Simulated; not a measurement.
**Fields on a plane of hypothetical GeSe2 (space group P2_1/c)**

```
CELL_PARAMETERS angstrom
      6.51310     0.00000     0.00000
      0.00000     5.60135     0.00000
     -0.19648     0.00000     7.51737
ATOMIC_POSITIONS crystal
  Ge 0.23869 0.54440 0.64906
  Ge 0.76131 0.04440 0.85094
  Ge 0.76131 0.45560 0.35094
  Ge 0.23869 0.95560 0.14906
  Se 0.14018 0.92585 0.80403
  Se 0.85982 0.42585 0.69597
  Se 0.85982 0.07415 0.19597
  Se 0.14018 0.57415 0.30403
  Se 0.41160 0.32977 0.93661
  Se 0.58840 0.82977 0.56339
  Se 0.58840 0.67023 0.06339
  Se 0.41160 0.17023 0.43661
```

The slice is a (001) plane (indices of the conventional cell) through the point (0.860, 0.074, 0.196) (fractional), spanned by u = [010] and v = [100] in vectors of this cell: u (5.60 Å) and v (6.51 Å, at 90° to u). It covers one period; positions are fractions (u, v).

Atoms on it: Se at (0.00, 0.00). Other atoms lie within 1 Å of the plane.

These are PBEsol (plane waves to 420 eV, PAW, scalar-relativistic) values and carry that method's errors. k mesh 6×7×5. Inside the PAW spheres the values are not all-electron values, and peaks at nuclei hang on which shells count as valence. GeSe2 was placed on the given prototype; the cell is hypothetical, with six Se around each Ge and with Se–Se pairs. It isn't the known layered GeSe2, which has the same space group but tetrahedral Ge. GeSe2 was relaxed with its symmetry unable to fall.

```
v \ u  0.00  0.14  0.29  0.43  0.57  0.71  0.86
-----  ----  ----  ----  ----  ----  ----  ----
0.88    0.0  -0.4  -0.7  -0.6  -0.6  -0.9  -0.4
0.75   -1.1  -1.2  -1.1  -0.6  -0.3  -0.6  -1.1
0.62   -1.2  -1.3  -1.3  -1.0  -0.6  -0.7  -1.1
0.50   -0.5  -1.1  -1.3  -1.1  -1.0  -0.7  -0.3
0.38    0.0  -1.1  -1.0  -0.4  -0.4  -0.3   1.1
0.25   -0.5  -1.1  -0.9  -0.2  -0.2  -0.6  -0.3
0.12    0.0  -0.5  -1.0  -0.7  -0.7  -1.0  -0.4
0.00    1.7   0.0  -0.8  -0.9  -1.1  -1.0   0.0
```

Values: log₁₀ of the valence density in e/Å³. The scale is logarithmic, as a density can span decades between atoms and voids.

```
|xxxxxxxx  ==++------++**%%%%@@%%##..xxxxxx|
|xxxxxxxx::++==::::::==++####%%%%##==xxxxxx|
|xxxxxx..++++==::::::--==++****##%%**::xxxx|
|  ..==**##**++==------------==**##%%##==..|
|######%%%%##**++====--..    ..==##%%%%%%##|
|@@@@@@@@@@%%####**++--        --**%%@@@@@@|
|@@@@@@@@@@@@%%%%##**--        ==**%%@@@@@@|
|@@@@@@@@@@@@@@%%%%##++::    ::++##%%@@@@@@|
|@@@@@@@@@@@@@@@@@@%%##++====++####%%%%%%%%|
|##%%@@@@@@@@@@@@@@@@%%############********|
|==**%%@@@@@@@@@@@@@@@@%%%%%%##**==::    ::|
|  ==##%%@@@@@@@@@@@@@@%%%%%%**==  xxxxxxxx|
|xx  ++%%@@@@@@@@@@%%%%######++  xxxxxxxxxx|
|xx  ==##@@@@@@@@%%**++==++++--  xxxxxxxxxx|
|xxxx--##@@@@@@%%++..      --::  xxxxxxxxxx|
|xx  ==##@@@@%%**::xxxxxxxx  ..  xxxxxxxxxx|
|xx..**%%@@@@%%++  xxxxxxxx  ::  xxxxxxxxxx|
|  ==##%%@@@@%%++  xxxxxxxx  ----    xxxx  |
|--++##%%@@@@%%**--  xxxx  ::++**++--....::|
|  ..==**%%@@@@%%++--    ::++######**==::  |
|xxxxxx::**%%@@%%##**++++**##%%%%%%++..xxxx|
|xxxxxxxx==##%%%%%%####%%%%@@@@@@##--xxxxxx|
|xxxxxxxx  **##########%%@@@@@@@@##  xxxxxx|
|xxxxxxxx  ++**++++++**##%%@@@@@@**  xxxxxx|
```
Scale: ten equal steps from -2.00 (start of ' ') to 6.72 (end of '@'), in the order ' .:-=+*#%@'. Values: electrostatic potential energy of an electron, from the cell's mean, in eV. The map has 21 points along u (two characters each, u = 0 at the left) and 24 along v (v = 0 in the bottom row). Points within 1 Å of a nucleus are blanked (x), as the pseudised field means little there. Values under -2 eV are set to -2. The zero, the cell's mean, hangs on the PAW cores.
